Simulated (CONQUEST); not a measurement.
CONQUEST run on InSb (I-4m2, 8 atoms in the cell; from Materials Project mp-20012, changed as shown): self-consistent single point.

All values come from this method and carry its errors: PBE, numerical atomic orbitals double-zeta with polarisation (the shipped basis), PseudoDojo norm-conserving potentials made for PBE in CONQUEST.

The change in words: lattice vector c scaled by 0.99. Reference geometry (F-43m):
```xyz
8
Lattice="6.6332 0.0000 0.0000 0.0000 6.6332 0.0000 0.0000 0.0000 6.6332" Properties=species:S:1:pos:R:3 pbc="T T T"
In     0.0000     0.0000     0.0000
In     0.0000     3.3166     3.3166
In     3.3166     0.0000     3.3166
In     3.3166     3.3166     0.0000
Sb     1.6583     1.6583     4.9749
Sb     1.6583     4.9749     1.6583
Sb     4.9749     1.6583     1.6583
Sb     4.9749     4.9749     4.9749
```

Reference input (self-consistent single point, DFT, PBE, numerical atomic orbitals double-zeta with polarisation (the shipped basis), PseudoDojo norm-conserving potentials made for PBE): basis = DZP; Diag.MPMeshX, Y, Z = 2 2 2; potentials = PseudoDojo norm-conserving PBE; Grid.GridCutoff = 175 Ha; DM.SolutionMethod = diagon; Diag.SmearingType = 1; Diag.kT = 0.003675 Ha; Diag.GammaCentred = true; Diag.MPOrder = 1; minE.SCTolerance = 1.0e-06; SC.MaxIters = 100; SC.LinearMixingFactor = 0.3. This run's input differs from it in these lines:

```diff
@@ -35,12 +35,12 @@
      0.000000000      6.633220000      0.000000000
-     0.000000000      0.000000000      6.633220000
+     0.000000000      0.000000000      6.566888000
 8
     0.000000000     0.000000000     0.000000000  1 T T T
-    0.000000000     3.316610000     3.316610000  1 T T T
-    3.316610000     0.000000000     3.316610000  1 T T T
+    0.000000000     3.316610000     3.283444000  1 T T T
+    3.316610000     0.000000000     3.283444000  1 T T T
     3.316610000     3.316610000     0.000000000  1 T T T
-    1.658305000     1.658305000     4.974915000  2 T T T
-    1.658305000     4.974915000     1.658305000  2 T T T
-    4.974915000     1.658305000     1.658305000  2 T T T
-    4.974915000     4.974915000     4.974915000  2 T T T
+    1.658305000     1.658305000     4.925166000  2 T T T
+    1.658305000     4.974915000     1.641722000  2 T T T
+    4.974915000     1.658305000     1.641722000  2 T T T
+    4.974915000     4.974915000     4.925166000  2 T T T
```

The program printed (abridged):

```
    new_SC_potl: Starting.  Tolerance:  0.10000E-05

    PulayMixSC: Starting Pulay mixing, A_up =  0.300 A_dn =  0.300
    PulayMixSC: Spin non-polarised calculation.
    PulayMixSC: with Kerker preconditioning, q0 =  0.100
          Harris-Foulkes Energy            :      -629.591365150803085 Ha
          GroundState Energy (kT --> 0)    :      -629.591562733613955 Ha
          Free Energy (E-TS)               :      -629.591661525019390 Ha
          DFT Total Energy                 :      -629.537873061289133 Ha
          Total number of electrons        :       112.000000000019298
   [... lines left out ...]
          Total number of electrons        :       112.000164548613412
    PulayMixSC: Pulay iteration     6 residual:              0.45989E-05
          Harris-Foulkes Energy            :      -629.563206901853846 Ha
          GroundState Energy (kT --> 0)    :      -629.563408798398314 Ha
          Free Energy (E-TS)               :      -629.563509746670434 Ha
          DFT Total Energy                 :      -629.563206893465804 Ha
          Total number of electrons        :       112.000166953190671
    PulayMixSC: Pulay iteration     7 residual:              0.82437E-06
    PulayMixSC: Reached SCF tolerance of  0.82437E-06 after      7 iterations
      | Number of electrons      =       112.000167
      |* band energy as 2Tr[K.H] =       -86.960965207670881 Ha
      |  screened ion-ion energy =      -474.999362592903481 Ha
      |  Ha correction           =         1.719740338663232 Ha
      |  XC correction           =       -69.322595204876848 Ha
      | GS Energy with kT -> 0   =      -629.563408798398314 Ha
      | Free Energy as E-TS      =      -629.563509746670434 Ha
      |* Harris-Foulkes energy   =      -629.563206901853846 Ha
      |* DFT total energy        =      -629.563206893465804 Ha
      |  estimated accuracy      =        -0.000000008388042 Ha

    force: Forces on atoms (Ha/A )
    force:  Atom   X              Y              Z
    force:     1  -0.0000000000  -0.0000000000   0.0000000000
   [... zero for the other atoms too ...]

    force: Maximum force :        0.00000000(Ha/A ) on atom         1 in z direction
    force: Force Residual:        0.00000000 Ha/A
    force: Total stress:         -1.07578668    -1.07578668    -1.20573841 GPa
    force: Average pressure:      1.11910393 GPa

    force: Finished force
    get_E_and_F: Change in energy during last step of electronic optimisation: -0.26595E-05
```

The run converged in 7 iterations. CONQUEST prints the stress tensor with tension positive. Against the reference run the free energy rises by 2.1 meV/atom and the pressure goes from 0.61 to 1.12 GPa.

Spin-orbit coupling is left out, which matters for bands and gaps with elements this heavy. The program uses no crystal symmetry, so grid and mesh can part values that symmetry would make equal. The atom-centred basis is finite, which shifts total energies and pressures against plane waves. The structure comes from a collection of computed structures, made at another level of theory; the collection holds predicted forms beside known ones. No clean gap shows at this smearing width and mesh (spacing up to 0.48 Å⁻¹); the mesh is coarse for partly filled bands, so the values carry mesh errors. Semi-local functionals can close small gaps.

Cost on one core: very roughly 2.8 core-minutes.
